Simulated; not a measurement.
From formation energies to a reaction energy: InSbO2

Method: DFT PBE, scalar-relativistic, plane waves, PAW. All cells share a 420 eV cutoff and Γ-centred k meshes spaced about 0.3 Å⁻¹ or finer (0.25 for metals, 2π included). No spin polarisation.

Energies over the elements count from the elements' standard structures at the same level (O₂ as a molecule), with no fitted energy shifts.

All energies are static (0 K, no zero-point motion). No dispersion correction is applied, so the spacing and binding between layers, chains or molecules are poorly described (Sb2O3 Pccn). These runs have no spin–orbit coupling, which can matter for Sb.

A trial structure of InSbO2 (reached from: a relaxed cell, shaken at random and relaxed again; relaxed: space group Cmcm (No. 63), a = 3.370 Å, b = 5.754 Å, c = 13.634 Å) has a formation energy of -1.155 eV/atom. At its composition the lowest mixture among the elements and 14 reference phases computed alike (others may be missing) consists of these:

```tsv
phase	source	ΔE_f (eV/atom)
Sb (solid)	element	-0.002
In2O3 (Ia-3)	Materials Project	-1.556
Sb2O3 (Pccn)	Materials Project	-1.283
```

The lowest database cell of Sb (-0.002) lies slightly below the reference, hence the non-zero entry.

Problem. Write the balanced decomposition and find its energy per atom, per formula unit and per mole of formula units.

Solution. Balancing In, Sb and O gives 6 InSbO2 → 4 Sb + 3 In2O3 + Sb2O3. The left side holds 24 atoms, and the products take 4/24 (Sb), 15/24 (In2O3) and 5/24 (Sb2O3) of them. The mixture therefore lies at 4/24 × (-0.002) + 15/24 × (-1.556) + 5/24 × (-1.283) = -1.240 eV/atom. The reaction energy is -1.240 − (-1.155) = -0.085 eV/atom. Times 4 atoms that is -0.340 eV per InSbO2, and times 96.485 it is -33 kJ per mole of InSbO2. Decomposition is downhill, so the trial structure is unstable against this mixture.
